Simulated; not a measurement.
PtW:
```xyz
2
Lattice="2.7138 0.0000 0.0000 0.0000 2.7138 0.0000 0.0000 0.0000 4.0999" Properties=species:S:1:pos:R:3 pbc="T T T"
Pt     0.0000     0.0000     0.0000
W      1.3569     1.3569     2.0500
```

Relaxed with PBEsol. Special points in fractions of this cell's reciprocal vectors: Γ (0.000, 0.000, 0.000); X (0.000, 0.500, 0.000); M (0.500, 0.500, 0.000); Z (0.000, 0.000, 0.500); R (0.000, 0.500, 0.500); A (0.500, 0.500, 0.500).

**Question.** List the band energies nearest the Fermi level at these points for plane-wave PAW PBEsol.

**Answer.** In eV from the Fermi level; about four levels below and three above (degenerate sets whole), none deeper than 8.9 eV; … stands for higher levels left out; points with the same levels are listed once.

```
k                          below           above
-  -----------------------------  --------------
Γ  -3.63 -3.63 -3.25 -1.62 -1.10  0.86 3.24 3.24
X        -3.78 -3.41 -2.93 -2.59  0.32 1.60 2.06
M        -7.36 -6.97 -6.97 -0.05  0.13 2.10 2.10
Z        -2.91 -2.91 -1.57 -1.53     1.18 1.18 …
R        -3.38 -2.64 -1.00 -0.31  0.30 1.78 3.12
A        -3.36 -3.36 -3.26 -0.05  0.60 6.24 6.58
```

Space group P4/mmm (L1₀ or tetragonal B2). The start of the workflow was typed in or built on a structure type; neither database checked (COD, Materials Project) lists it. Whether it is the stable phase at ambient conditions was not checked. The PBEsol relaxation kept the symmetry of its start; of distortions, only those at the zone centre were tested. No spin polarisation was allowed. Scalar-relativistic: spin–orbit coupling is off unless named, which matters more the heavier the elements.

Potentials: the earlier of the program's two PAW sets. The files were generated under PBE; for other functionals the program regenerates the frozen cores, and for LDA and PBEsol the local potential too.
